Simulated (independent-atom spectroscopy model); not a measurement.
**Angle-resolved photoemission from 0.5 nm W on InP**

Simulated: angle-resolved photoelectron peak ratio of a uniform film on a substrate, with effective attenuation lengths from TPP-2M inelastic mean free paths (nominal band gaps) corrected for elastic scattering by the single-scattering albedo, Dirac-Hartree-Slater cross sections, magic-angle geometry in the dipole approximation. Angles are from the surface normal. Film W (18.12 g/cm³) on InP (4.81 g/cm³), photon energy 1486.7 eV, peaks W 4d5/2 (film) and In 3d5/2 (substrate).

Attenuation lengths: 1.32 nm for the film peak in the film, 1.15 nm for the substrate peak in the film and 1.98 nm in the substrate.

The ratio is R = R∞·[1 − exp(−d/(L_f cos θ))]/exp(−d/(L_s cos θ)), with L_f and L_s the first two lengths and R∞ = 1.465 the ratio of the bulk signals, which holds the third.

| emission angle (°) | film/substrate ratio |
| --- | --- |
| 0 | 0.714 |
| 10 | 0.728 |
| 20 | 0.773 |
| 30 | 0.858 |
| 40 | 1.01 |
| 45 | 1.12 |
| 50 | 1.28 |
| 55 | 1.51 |
